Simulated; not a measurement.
VAs4Si2:
```xyz
7
Lattice="3.6425 0.0000 0.0000 -1.8213 3.1545 0.0000 0.0000 0.0000 46.0000" Properties=species:S:1:pos:R:3 pbc="T T F"
As     0.0000     2.1030    18.0967
Si     1.8213     1.0515    19.2040
As     1.8213     1.0515    21.5638
V      0.0000     0.0000    23.0000
As     1.8213     1.0515    24.4362
Si     1.8213     1.0515    26.7960
As     0.0000     2.1030    27.9033
```
The run is spin-polarised; directions of the spins, atom by atom: 0 0 0 ↑ 0 0 0.
Free-standing layer in the xy plane with vacuum along z and no interaction between images.

In-plane strain on the PBE-relaxed layer, atoms relaxed; PBE (plane waves, PAW). Strained cells keep their symmetry and size, so buckling under compression is not allowed; words on stability below refer to the unstrained layer.

```
strain x / y (%)  ΔE (meV/atom)  tension xx (N/m)  tension yy (N/m)  thickness (Å)
----------------  -------------  ----------------  ----------------  -------------
-4 / -4                     [?]               [?]               [?]            [?]
-2 / -2                     9.2             -4.65             -4.65           9.89
-1 / 0                      0.9             -1.74             -0.48           9.83
0 / 0                       0.0              0.00              0.00           9.81
1 / 0                       [?]               [?]               [?]            [?]
2 / 2                       8.6              4.02              4.02           9.73
4 / 4                      33.0              7.44              7.44           9.67
```

### Question
Fill in the missing entries.

### Answer

- 1 / 0, ΔE (meV/atom): 0.8
- 1 / 0, tension xx (N/m): 1.64
- 1 / 0, tension yy (N/m): 0.48
- 1 / 0, thickness (Å): 9.79
- -4 / -4, ΔE (meV/atom): 37.7
- -4 / -4, tension xx (N/m): -9.86
- -4 / -4, tension yy (N/m): -9.86
- -4 / -4, thickness (Å): 9.98

Space group P-6m2 (MA2Z4 (prismatic core, outer Z over the empty site)-type). The layer was typed in or built on a layer type; whether it exists free-standing was not checked. Symmetry was held in the PBE relaxation; whether a distortion lowers the energy is not shown. Spin order of the final state: ferromagnetic, chosen from 2 collinear starts compared on coarse meshes (ties went to the first, and starts can fall back to one state), not a proven ground state.

Potentials: the earlier of the program's two PAW sets.
